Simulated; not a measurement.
From formation energies to a reaction energy: Be2H

The calculation used DFT PBE, scalar-relativistic, plane waves, PAW. All cells share a 420 eV cutoff and Γ-centred k meshes spaced at most about 0.3 Å⁻¹ (about 0.25 or finer for metals, 2π included). No spin polarisation.

Energies over the elements count from the elements' standard structures at the same level (H₂ as a molecule), with no fitted energy shifts.

Temperature and zero-point effects are left out. With hydrogen, zero-point motion can shift formation energies by some tens of meV/atom.

A trial structure of Be2H (reached from: FeI2 type (P-3m1); relaxed: space group P-3m1 (No. 164), a = 2.218 Å, c = 4.738 Å) has a formation energy of 0.401 eV/atom. At its composition the lowest mixture among the elements and 1 reference phase computed alike (others may be missing) consists of these:

| phase | source | ΔE_f (eV/atom) |
| --- | --- | --- |
| Be (solid) | element | 0.000 |
| BeH2 (Ibam) | Materials Project | -0.053 |

Question: Write the balanced decomposition and find its energy per atom, per formula unit and per mole of formula units.

Answer: Balancing Be and H gives 2 Be2H → 3 Be + BeH2. The left side holds 6 atoms, and the products take 3/6 (Be) and 3/6 (BeH2) of them. The mixture therefore lies at 3/6 × (0.000) + 3/6 × (-0.053) = -0.027 eV/atom. The reaction energy is -0.027 − (0.401) = -0.428 eV/atom. Times 3 atoms that is -1.284 eV per Be2H, and times 96.485 it is -124 kJ per mole of Be2H. Decomposition is downhill, so the trial structure is unstable against this mixture.
